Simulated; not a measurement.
Formation energies in the I–Pt system, lowest calculated structure of each composition. Computed with PBEsol (plane waves to 420 eV, PAW, scalar-relativistic). Element references, the lowest calculated here: I (Cmce), Pt (Fm-3m).

```csv
phase,x(Pt),space group,E_f (eV/atom),above hull (eV/atom)
I,0.000,Cmce,0.00,0.00
PtI2,0.333,P2₁/c,-0.14,0.00
PtI,0.500,F-43m,0.42,0.52
Pt,1.000,Fm-3m,0.00,0.00
```

PtI is a hypothetical zincblende cell, made by putting Pt in place of Cu. A lower structure may exist, so its energies are upper bounds and are not judged. On the hull: PtI2.

PtI2 → 2 I + Pt costs 0.14 eV/atom: PtI2 is stable against it.

This is the hull of the energies calculated here, no anion corrections; phases that were not calculated are missing from it. Values are rounded to 0.01 eV/atom. Not shown to be the ambient phase of their composition (a lower form may be missing, and a cell relaxed within its start's symmetry can be a saddle point): PtI (F-43m). Spin-orbit coupling is missing from these energies, which matters for elements this heavy. The compounds carry no spin polarisation.
